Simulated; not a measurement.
AlGaAs2 in space group P-4m2 (No. 115; Ga on 1a, As on 2g, Al on 1c) at seven volumes, plane-wave PAW PBE, shape and atoms relaxed at each. One row is withheld.

```tsv
V (Å³/atom)	P (GPa)	gap on the k-mesh (eV)
21.479	7.48	1.39
22.187	4.57	1.24
22.896	?	?
23.604	0.00	0.86
24.312	-1.77	0.67
25.020	-3.27	0.48
25.728	-4.53	0.30
```

Task: Fit the shown pressures and predict the withheld one.

Result: Third-order Birch–Murnaghan: P = (3/2)B₀(x^(7/2) − x^(5/2))[1 + (3/4)(B′ − 4)(x − 1)] with x = (V₀/V)^(2/3). Least squares on the six rows gives V₀ = 23.604 Å³/atom, B₀ = 63.98 GPa, B′ = 4.54. At V = 22.896, x = 1.0205 and P = 2.09 GPa. The run itself gave 2.10 GPa.

Task: Do the same for the gap.

Result: A parabola in y = ln(V/V₀) gives E_g = 0.86 + (-6.2)y + (-5)y² eV; at y = -0.0305 that is 1.04 eV. The run gave 1.06 eV.

The start of the workflow was typed in or built on a structure type; neither database checked (COD, Materials Project) lists it. Whether it is the stable phase at ambient conditions was not checked. Symmetry was held in the PBE relaxation; its stability against distortions is not shown here. Spin–orbit coupling is left out wherever it is not named.

Potentials: the later of the program's two PAW sets.
